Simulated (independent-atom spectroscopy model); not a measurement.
Simulated survey. Each area is atoms × Dirac-Hartree-Slater cross section × dipole angular factor (unpolarised light) × TPP-2M mean free path, with flat transmission and tabulated elemental binding energies, so there are no chemical shifts. The TPP-2M gap parameter is set to 0, which shortens the paths if the solid is an insulator. At this photon energy non-dipole terms are ignored and TPP-2M is extrapolated. Listed are full shells bound by more than 14 eV, with kinetic energy above 150 eV and area above 1 % of the strongest (a doublet is listed only if both partners pass the cuts on binding and kinetic energy, and then whole if its stronger partner passes 1 %); Auger lines and the 2s levels of N, O and F are left out, and shallow levels are bands in real solids. Conditions: photon energy 2984.3 eV, 90° between source and analyser; density 18.227 g/cm³.

Q: Every element of the compound shows at least one peak. Which elements are present, and in what ratio?

```
binding energy (eV)  relative intensity
               51.7                 5.2
               65.3                 2.6
               71.2                12.1
               74.5                 9.7
              101.7                 2.5
              314.6                38.2
              331.6                27.5
              512.1                 3.4
              519.4                27.2
              519.8                 1.8
              609.1                12.3
              626.7                 4.4
              725.4                 9.9
             2122.0               100.0
             2202.0                65.0
```

In this model the signal per atom, relative to the largest, is 1.00 for the peak at 2122.0, 0.131 for the peak at 626.7.

A: VPt₃. Assignments: 51.7 Pt 5p3/2, 65.3 Pt 5p1/2, 71.2 Pt 4f7/2, 74.5 Pt 4f5/2, 101.7 Pt 5s, 314.6 Pt 4d5/2, 331.6 Pt 4d3/2, 512.1 V 2p3/2, 519.4 Pt 4p3/2, 519.8 V 2p1/2, 609.1 Pt 4p1/2, 626.7 V 2s, 725.4 Pt 4s, 2122.0 Pt 3d5/2, 2202.0 Pt 3d3/2. Intensity over signal per atom gives Pt 100.0/1.00 ≈ 100, V 4.4/0.131 ≈ 33, in the ratio 3 : 1.
